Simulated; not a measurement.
With PBE+D3(BJ) in a plane-wave PAW code, BN in the hexagonal phase (P6/mmm; B on 1b, N on 1a) relaxes to a = 3.735 Å, c = 2.618 Å. B has 2 nearest neighbours from 1.31 Å (linear); N has 2 nearest neighbours from 1.31 Å (linear). Against the elements it lies at -0.40 eV/atom, with no fitted shifts.

The Kohn–Sham gap is 2.56 eV (indirect). The valence maximum lies at A and the conduction minimum at L (3 equivalent valleys). Electrons at the band edge weigh 0.17, 1.0, 2.0 mₑ (principal values).

The start of the workflow was typed in or built on a structure type; neither database checked (COD, Materials Project) lists it. It is not the phase usual at ambient conditions (space group No. 186, 194, 216). The cell was relaxed with PBE+D3(BJ) under the symmetry of its start; whether a distortion lowers the energy is not shown. The volume moved by 89 % from the start of the relaxation. Point labels and valley counts follow the cell and symmetry of the run, lower than the named group. The references are the lowest solids computed at this level, not always the standard phases (solids in place of the gases).

Potentials: the later of the program's two PAW sets.
